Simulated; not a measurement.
Input file for the program:

Input:
```yaml
crystal:
  lattice:
    - [0.0, 3.2715796356, 3.2715796356]
    - [3.2715796356, 0.0, 3.2715796356]
    - [3.2715796356, 3.2715796356, 0.0]
  atoms:
    - { symbol: S, position: [0.25, 0.25, 0.25] }
    - { symbol: Pb, position: [0.0, 0.0, 0.0] }
kpoints:
  mp_grid: { grid: [6, 6, 6] }
basis: { xc_grid: 2 }
hamiltonian:
  xc: pbesol
  pseudopotentials: { paw: { folder: ./paw }, kind: paw }
scf:
  occupations: { method: fixed }
output:
  optics: { e_range: [0.0, 15.0], de: 0.05, sigma: 0.1, bands: { spectra_wanted_up_to: 12 eV } }
```

Output (shortened):

```
output.optics: the spectra are integrated over the Brillouin zone by k·p interpolation around the k-points, where levels, occupations, output.optics.sigma and …
Pseudopotential: S, paw, valence charge 6
Pseudopotential: Pb, paw, valence charge 14
Functional definition: PBEsol
Crystal: 2 atoms, lattice volume = 70.033 Å³
Basis set: ecut = 420 eV, 1363 PW (Γ), exchange–correlation on 64×64×64 points (8 copies of the dense FFT grid, shifted against one another)
Bands: 14, of which v1, the nominal top of the filled ones, is band 10 counted from 1 (9 counted from 0)
Symmetry: 24 space group operations
Space group: F-43m (ITA 216), of the structure as read, at distance tolerance 4.1e-5 Å
k-points: 16 of 216 (time reversal used)
SCF iter   1: F=—  HF=-12642.995560 eV  |F-HF|=—  |Δ(HF+E_count)|=         —  Δρ=2.81e-2  dr2=1.39e0  ethr=3.10e-3  ⟨swp⟩=4.9  Hψ=1162  notcnv=0  defer=22
preconditioner: auto → none
SCF iter   2: F=—  HF=-12642.704340 eV  |F-HF|=—  |Δ(HF+E_count)|=   2.91e-1  Δρ=1.80e-2  dr2=3.35e-1  ethr=3.10e-3  ⟨swp⟩=3.0  Hψ=523  notcnv=0  defer=21
SCF iter   3: F=—  HF=-12642.621995 eV  |F-HF|=—  |Δ(HF+E_count)|=   8.23e-2  Δρ=5.66e-3  dr2=2.46e-2  ethr=1.67e-3  ⟨swp⟩=2.9  Hψ=439  notcnv=0  defer=26
SCF iter   4: F=—  HF=-12642.622366 eV  |F-HF|=—  |Δ(HF+E_count)|=   3.70e-4  Δρ=7.93e-4  dr2=5.84e-4  ethr=1.23e-4  ⟨swp⟩=2.4  Hψ=317  notcnv=0  defer=26
SCF iter   5: F=—  HF=-12642.622311 eV  |F-HF|=—  |Δ(HF+E_count)|=   5.44e-5  Δρ=2.47e-4  dr2=3.74e-5  ethr=2.92e-6  ⟨swp⟩=2.0  Hψ=422  notcnv=0  defer=26
SCF iter   6: F=—  HF=-12642.622320 eV  |F-HF|=—  |Δ(HF+E_count)|=   8.90e-6  Δρ=1.12e-4  dr2=1.97e-5  ethr=1.87e-7  ⟨swp⟩=3.0  Hψ=387  notcnv=0  defer=24
SCF iter   7: F=—  HF=-12642.622318 eV  |F-HF|=—  |Δ(HF+E_count)|=   2.50e-6  Δρ=3.75e-5  dr2=2.18e-6  ethr=9.85e-8  ⟨swp⟩=1.1  Hψ=228  notcnv=0  defer=6
SCF iter   8: F=—  HF=-12642.622319 eV  |F-HF|=—  |Δ(HF+E_count)|=   1.13e-6  Δρ=5.54e-6  dr2=4.01e-8  ethr=1.09e-8  ⟨swp⟩=2.1  Hψ=276  notcnv=0
SCF iter  10: F=-12642.622319 eV  HF=-12642.622319 eV  |F-HF|=1.82e-12  |Δ(HF+E_count)|=  1.60e-10  Δρ=8.19e-8  dr2=4.19e-12  ethr=1.00e-12  ⟨swp⟩=4.7  Hψ=1224  notcnv=0
SCF 1 converged in 10 iterations: F = -12642.622319 eV  dr2 = 4.19e-12
NSCF: frozen V_eff on 16 k-points
Optics k sum: 0 of 16 k-points
Optics k sum: 1 of 16 k-points
Optics k sum: 2 of 16 k-points
Optics k sum: 3 of 16 k-points
Optics k sum: 4 of 16 k-points
Optics k sum: 5 of 16 k-points
Optics k sum: 6 of 16 k-points
Optics k sum: 7 of 16 k-points
Optics k sum: 8 of 16 k-points
Optics k sum: 9 of 16 k-points
Optics k sum: 10 of 16 k-points
Optics k sum: 11 of 16 k-points
Optics k sum: 12 of 16 k-points
Optics k sum: 13 of 16 k-points
Optics k sum: 14 of 16 k-points
Optics k sum: 15 of 16 k-points
Optics k sum: 16 of 16 k-points
Optics k sum: 0 of 16 k-points
Optics k sum: 1 of 16 k-points
Optics k sum: 2 of 16 k-points
Optics k sum: 3 of 16 k-points
Optics k sum: 4 of 16 k-points
Optics k sum: 5 of 16 k-points
Optics k sum: 6 of 16 k-points
Optics k sum: 7 of 16 k-points
Optics k sum: 8 of 16 k-points
Optics k sum: 9 of 16 k-points
Optics k sum: 10 of 16 k-points
Optics k sum: 11 of 16 k-points
Optics k sum: 12 of 16 k-points
Optics k sum: 13 of 16 k-points
Optics k sum: 14 of 16 k-points
Optics k sum: 15 of 16 k-points
Optics k sum: 16 of 16 k-points
NSCF: frozen V_eff on 1 k-points
NSCF: frozen V_eff on 1 k-points
output.optics: what the bands over the 29 summed would add to eps1, eps2 and the energy-loss function is held between a lower and an upper bound (7 Lanczos …
SCF converged after 10 iterations
Free energy (F): -12642.622319 eV
Harris-Foulkes:  -12642.622319 eV  (|F-HF|=1.82e-12)
Internal energy: -12642.622319 eV  (E = F + TS)
E sigma→0 (E₀):  -12642.622319 eV
Fermi energy:    4.930644 eV
--- Per-component energies (eV) ---
  E_band       = -117.379631
  E_kinetic    = 396.402076
  E_local      = -1515.569092  (includes V_loc(G=0)·N_el)
  E_nonlocal   = 341.661024
  E_hartree    = 577.874592
  E_xc         = -292.264243
  E_vxc        = -220.414361  (∫ρ·V_xc dr)
  E_paw        = -10832.166255  (= ΣΔE_a)
  E_vpaw       = -275.208460  (= ΣTr[D̂ρ^β])
  E_aug_tail   = -0.000008  (compensation charges beyond the density's cutoff)
  E_ewald      = -1318.684533
  E_core_change = 0.124120  (= ΣΔE_core)
  E_smearing   =  0.000000  (= −TS)
  E_closure    = 0.000000  (closes the sum)
  Σ components = -12642.622319   (vs F -12642.622319, Δ=0.00e0)
  [band-id]    e_kinetic+e_local+e_nonlocal+2·e_hartree+e_vxc+e_vpaw+e_augmentation_tail = -117.379636   (vs E_band -117.379631, Δ=-5.14e-6)
--- Band table (eV; the first three rows and the last of 16) ---
  k-point 0: bands = ["-11.5691", "-11.5691", "-11.5691", "-11.5239", "-11.5239", "-7.7456", "-0.8641", "3.2286", "3.2286", "3.2286", "7.4640", "7.4640", "7.4640", "10.1829"]
  k-point 1: bands = ["-11.5784", "-11.5653", "-11.5653", "-11.5236", "-11.5236", "-7.5817", "-1.3633", "3.0748", "3.0748", "3.2972", "7.2817", "7.7183", "7.7183", "11.3561"]
  k-point 2: bands = ["-11.5968", "-11.5593", "-11.5593", "-11.5213", "-11.5213", "-7.1943", "-2.3027", "2.8106", "2.8106", "3.1547", "7.9443", "8.0852", "8.0852", "11.9191"]
  k-point 15: bands = ["-11.6240", "-11.5478", "-11.5388", "-11.5302", "-11.5167", "-6.6289", "-3.1821", "1.7505", "1.7784", "4.9306", "6.6656", "8.7585", "10.0959", "10.8296"]
```

Cost: roughly 11 core-seconds on shared cores.

The start of the workflow was typed in or built on a structure type; neither database checked (COD, Materials Project) lists it. It is not the phase usual at ambient conditions (space group No. 225). The cell was relaxed with PBEsol under the symmetry of its start. At this level the phase is mechanically unstable. Spin–orbit coupling is left out wherever it is not named.

Potentials: the earlier of the program's two PAW sets. The files were generated under PBE; for other functionals the program regenerates the frozen cores, and for LDA and PBEsol the local potential too.

The program is a plane-wave DFT code.
